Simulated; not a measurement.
A distorted cell of hypothetical Ta (diamond):

```xyz
2
Lattice="0.0000 2.9656 3.3214 2.9656 0.0000 3.3214 2.9656 2.9656 0.0000" Properties=species:S:1:pos:R:3 pbc="T T T"
Ta     4.4483     4.4483     4.9821
Ta     2.9656     2.9656     3.3214
```

Computed with PBEsol (plane waves to 420 eV, PAW, scalar-relativistic). k mesh 13×13×13 (Γ-centred), Fermi-Dirac smearing 0.05 eV. E stands for the smeared free energy. Compression counts positive. With partly filled bands, the response to shear is sensitive to the k mesh, so small differences along c/a are uncertain. Spin-orbit coupling is left out, though Ta is heavy. Ta is run without spin polarisation. Ta was placed on the diamond prototype; in this space group it isn't among the measured cells at hand, so it is a hypothetical phase, unless it forms under other conditions; the measured ambient cells at hand have space group No. 229. Ta was relaxed with its symmetry unable to fall.

Question: What is the stress tensor (GPa)?

Answer: 
```
   -9.1      0.0      0.0
    0.0     -9.1      0.0
    0.0      0.0     -0.6
```
The pressure, a third of the trace, is -6.3 GPa.

Question: It is the relaxed cell deformed to V/V₀ = 1.080, (c/a)/(c/a)₀ = 1.120, c along z, fractional positions held. What is its energy relative to the relaxed cell?

Answer: -23 meV/atom.

(Under strain, the slope of the energy per volume gives the stress and its curvature an elastic modulus.)
